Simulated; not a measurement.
TlCl:
```xyz
2
Lattice="3.9313 0.0000 0.0000 0.0000 3.9313 0.0000 0.0000 0.0000 3.9313" Properties=species:S:1:pos:R:3 pbc="T T T"
Tl     0.0000     0.0000     0.0000
Cl     1.9657     1.9657     1.9657
```

Relaxed with r²SCAN+D4.

**Question.** Map the electron localisation function on the plane through (0.000, 0.000, 0.000) spanned by u = [1, 0, 0] and v = [0, 1, 1] in lattice vectors, from r²SCAN+D4 (plane waves, PAW).

**Answer.** x is the fraction of u, y of v (the angle between them is 90°; rows are the nearest grid lines); atoms in the plane: Tl at (0.00, 0.00), Cl at (0.50, 0.50).
```
|@ .-++==:...:==++-. @|
|...-++==:...:==++-...|
|..:=++=-:...:-=++=:..|
|++++==-:.....:-==++++|
|+++==-:.......:-==+++|
|===-:...::-::...:-===|
|---:..:-=***=-:..:---|
|....:+#%@@@@@%#+:....|
|...:+#@@@@@@@@@#+:...|
|..:=#@@@@@@@@@@@#=:..|
|..:*%@@@@%%%@@@@%*:..|
|..-*%@@@%*=*%@@@%*-..|
|..-*%@@@%*=*%@@@%*-..|
|..:*%@@@@%%%@@@@%*:..|
|..:=#@@@@@@@@@@@#=:..|
|...:+#@@@@@@@@@#+:...|
|....:+#%@@@@@%#+:....|
|---:..:-=***=-:..:---|
|===-:...::-::...:-===|
|+++==-:.......:-==+++|
|++++==-:.....:-==++++|
|..:=++=-:...:-=++=:..|
|...-++==:...:==++-...|
|@ .-++==:...:==++-. @|
```
Scale: ten equal steps from -0.098 (start of ' ') to 0.872 (end of '@'), in the order ' .:-=+*#%@'; x runs from 0.000 to 1.00, y from 0.000 (bottom) to 1.00 (top).

The density is the valence pseudo-density with augmentation charge, so density and ELF within about 1 Å of a nucleus are not all-electron values.

Space group Pm-3m (CsCl type). The cell was relaxed with r²SCAN+D4 under the symmetry of its start; phonons on a q-mesh show weakly imaginary modes. Spin–orbit coupling is left out wherever it is not named.

Potentials: the later of the program's two PAW sets.
